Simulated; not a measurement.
With the unnamed program at the r²SCAN level (PAW), GaMo3N in the anti-perovskite structure (Pm-3m) relaxes to a = 4.085 Å. Ga has 12 nearest neighbours from 2.89 Å (cuboctahedral); N has 6 nearest neighbours from 2.04 Å (octahedral). Against the elements it lies at -0.18 eV/atom, with no fitted shifts.

Electronic character: metallic (no gap). Gap from r²SCAN with spin–orbit coupling: none (metallic). The magnetic state found is non-magnetic (starting moments vanished).

The bulk modulus is 258 GPa. The relaxed-ion elastic constants in GPa are C11 = 517, C12 = 130, C44 = 87.1. The elastic constants imply a Debye temperature near 508 K. Bader charges are Ga -0.28, Mo +0.64, N -1.63 e.

The start of the workflow was typed in or built on a structure type; neither database checked (COD, Materials Project) lists it. Whether it is the stable phase at ambient conditions was not checked. The r²SCAN relaxation kept the symmetry of its start; its stability against distortions is not shown here. The workflow began spin-polarised and lost its moments. As this level gives no gap, shear constants depend on the k-mesh and smearing (Fermi–Dirac, 0.1 eV here). The references are the lowest solids computed at this level, not always the standard phases (solids in place of the gases). Scalar-relativistic: spin–orbit coupling is off unless named, which matters more the heavier the elements.

Potentials: the later of the program's two PAW sets.
